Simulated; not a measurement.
A starting guess for Au:

```xyz
1
Lattice="0.0000 2.0400 2.0400 2.0400 0.0000 2.0400 2.0400 2.0400 0.0000" Properties=species:S:1:pos:R:3 pbc="T T T"
Au     0.0000     0.0000     0.0000
```

Task: What pressure does r²SCAN (plane waves, PAW) find here?

Result: 5.4 GPa.

Task: Cell and atoms are relaxed under the start's symmetry. What changes?

Result: The volume grows by 3.2 % and the energy changes by -9 meV/atom; space group Fm-3m. Structure at the end of this first relaxation, on a 14×14×14 k-mesh:
```xyz
1
Lattice="0.0000 2.0618 2.0618 2.0618 0.0000 2.0618 2.0618 2.0618 0.0000" Properties=species:S:1:pos:R:3 pbc="T T T"
Au     0.0000     0.0000     0.0000
```

The r²SCAN relaxation kept the symmetry of its start. Spin–orbit coupling is left out wherever it is not named.

Potentials: the earlier of the program's two PAW sets. The files were generated under PBE; for other functionals the program regenerates the frozen cores, and for LDA and PBEsol the local potential too.
